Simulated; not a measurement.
Ca(CdSb)2 (space group P-3m1)

```xyz
5
Lattice="4.6341 0.0000 0.0000 -2.3171 4.0133 0.0000 0.0000 0.0000 7.4904" Properties=species:S:1:pos:R:3 pbc="T T T"
Ca     0.0000     0.0000     0.0000
Cd     0.0000     2.6755     4.7177
Cd     2.3171     1.3378     2.7727
Sb     0.0000     2.6755     1.7604
Sb     2.3171     1.3378     5.7300
```

The slice is a (-1 1 0 2) plane (indices of the conventional cell) through the point (0.667, 0.333, 0.370) (fractional), spanned by u = [110] and v = [1 -1 1] in vectors of this cell: u (4.63 Å) and v (10.98 Å, at 90° to u). It covers one period; positions are fractions (u, v).

Computed with PBEsol (plane waves to 420 eV, PAW, scalar-relativistic). k mesh 12×12×6. These are valence fields of a PAW run, semicore shells included where kept as valence: close to a nucleus they are smooth pseudo fields. Ca(CdSb)2 was relaxed with its symmetry unable to fall. Spin-orbit coupling is left out, though Sb is heavy.

### Question
Sketch the electron localisation function (ELF) on this plane as a map.

### Answer
```
|x#-:===:-#|
|--:::::::-|
|===:   :==|
|@@#-   -#@|
|#%@-   -@%|
|#%@: : :@%|
|%@@: . :@@|
|@@*.   .*@|
|+=:..:..:=|
|..:+%@%+:.|
| .+@%#%@+.|
| :%%+=+%%:|
| :@#=.=#@:|
| :%#=-=#%:|
| .*%***%*.|
|  -+***+- |
|  ::::::: |
| .::+*+::.|
|..:-*%*-:.|
|::::+*+:::|
|::::::::::|
|=-:-----:-|
|x#--+++--#|
|xx=-+++-=x|
```
Scale: ten equal steps from 0.02 (start of ' ') to 0.66 (end of '@'), in the order ' .:-=+*#%@'. Values: electron localisation function (ELF). The map has 10 points along u (one character each, u = 0 at the left) and 24 along v (v = 0 in the bottom row). Points within 0.5 Å of a nucleus are blanked (x), as the pseudised field means little there.
